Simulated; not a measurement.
Sn:
```
Sn
1.0
   -2.92827     2.92827     1.56764
    2.92827    -2.92827     1.56764
    2.92827     2.92827    -1.56764
Sn
2
Direct
  0.75000   0.25000   0.50000
  0.00000   0.00000   0.00000
```

Relaxed with PBEsol. Special points in fractions of this cell's reciprocal vectors: Γ (0.000, 0.000, 0.000); X (0.000, 0.000, 0.500); M (-0.500, 0.500, 0.500); Z (0.322, 0.322, -0.322); Z0 (-0.322, 0.678, 0.322); P (0.250, 0.250, 0.250); N (0.000, 0.500, 0.000).

Task: List the band energies nearest the Fermi level at these points for PBEsol (plane waves, PAW).

Result: In eV from the Fermi level; about four levels below and three above (degenerate sets whole), none deeper than 8.9 eV; points with the same levels are listed once.

```json
[
 {"k": "Γ", "below": "-3.81 -2.08 -2.08", "above": "2.87 6.11 6.11"},
 {"k": "X", "below": "–", "above": "0.50 0.50 1.43 1.43"},
 {"k": "M", "below": "-7.67 -7.67 -4.89 -4.89", "above": "5.38 5.38 9.22 9.22"},
 {"k": "Z", "below": "-5.58 -3.15 -2.88 -2.88", "above": "2.98 5.53 5.53"},
 {"k": "P", "below": "-5.90 -5.90 -3.60 -3.60", "above": "3.56 3.56 3.95 3.95"},
 {"k": "N", "below": "-5.39 -2.35 -1.79 -1.09", "above": "2.24 2.84 4.68"}
]
```

Space group I4_1/amd (β-Sn type). Symmetry was held in the PBEsol relaxation. Spin–orbit coupling is left out wherever it is not named.

Potentials: the earlier of the program's two PAW sets. The files were generated under PBE; for other functionals the program regenerates the frozen cores, and for LDA and PBEsol the local potential too.
